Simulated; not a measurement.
Relaxed SiO2 (space group Fd-3m):

```
CELL_PARAMETERS angstrom
      0.00000     3.70063     3.70063
      3.70063     0.00000     3.70063
      3.70063     3.70063     0.00000
ATOMIC_POSITIONS crystal
  Si 0.75000 0.75000 0.75000
  Si 0.50000 0.50000 0.50000
  O  0.62500 0.62500 0.12500
  O  0.62500 0.12500 0.62500
  O  0.62500 0.62500 0.62500
  O  0.12500 0.62500 0.62500
```

In each cell atom 5 (O, nearest neighbour Si at 1.602 Å; its periodic images, 5.2 Å or more away, move with it) moves by s·(1.000, 0.000, 0.000) (along Cartesian x), the rest being held.

These are r2SCAN (plane waves to 500 eV, PAW, scalar-relativistic) values and carry that method's errors. k mesh 6×6×6 (Γ-centred), Fermi-Dirac smearing 0.05 eV. E stands for the smeared free energy. SiO2 was relaxed with its symmetry unable to fall. This is a high-temperature form of SiO2. ΔE is measured from the undisplaced structure.

### Question
Predict the ΔE (eV/cell) at s (Å) = -0.320, -0.256, -0.192, -0.128, -0.064, 0.128, 0.192, 0.256.

### Answer
```csv
s (Å),ΔE (eV/cell)
-0.320,1.251
-0.256,0.810
-0.192,0.459
-0.128,0.205
-0.064,0.051
0.128,0.205
0.192,0.459
0.256,0.810
```

(A displaced cell: forces are minus the slopes of the energy, force constants its curvatures, and phonons follow from these.)
